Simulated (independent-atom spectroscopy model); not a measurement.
Simulated ion backscattering from a thin film (Rutherford cross sections with L'Ecuyer screening, mean atomic weights, no energy loss or resonances); ideal resolution, and atoms about as light as the ion give no peak. Conditions: 1 MeV ⁴He ions, scattering angle 150°.

Q: Every element of the compound shows at least one peak. Which elements are present, and in what ratio?

| energy (keV) | relative intensity |
| --- | --- |
| 572 | 68.5 |
| 688 | 70.8 |
| 790 | 100.0 |

In this model the signal per atom, relative to the largest, is 0.196 for the peak at 572, 0.472 for the peak at 688, 1.00 for the peak at 790.

A: Ca₃Al₇Cu₂. Assignments: 572 Al, 688 Ca, 790 Cu. Intensity over signal per atom gives Al 68.5/0.196 ≈ 350, Ca 70.8/0.472 ≈ 150, Cu 100.0/1.00 ≈ 100, in the ratio 7 : 3 : 2.
